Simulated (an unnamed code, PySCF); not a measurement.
Name substances whose values fall in all of these windows: orbital gap 8 to 11 eV (M06-2X/def2-TZVPD, PySCF); atomisation energy 430 to 630 kcal/mol (CCSD(T)/CBS(cc-pV(Q+d)Z,cc-pV(5+d)Z) + [CCSDT(Q) - CCSD(T)]/cc-pV(D+d)Z + core + X2C, the unnamed code).

One answer among several that fit: 

```json
[
 {"substance": "H2BCl2N (SMILES NB(Cl)Cl)", "orbital gap": "9.87 eV", "atomisation energy": "528.0 kcal/mol", "conditions": "gas phase, geometry ωB97X-D3(BJ)/def2-SVP; electronic, to ground-state atoms. No spin-orbit coupling"},
 {"substance": "CH4S (SMILES CS)", "orbital gap": "8.37 eV", "atomisation energy": "475.3 kcal/mol", "conditions": "gas phase, geometry ωB97X-D3(BJ)/def2-TZVP; electronic, to ground-state atoms. No spin-orbit coupling"}
]
```

Stability and synthesis are not judged here.
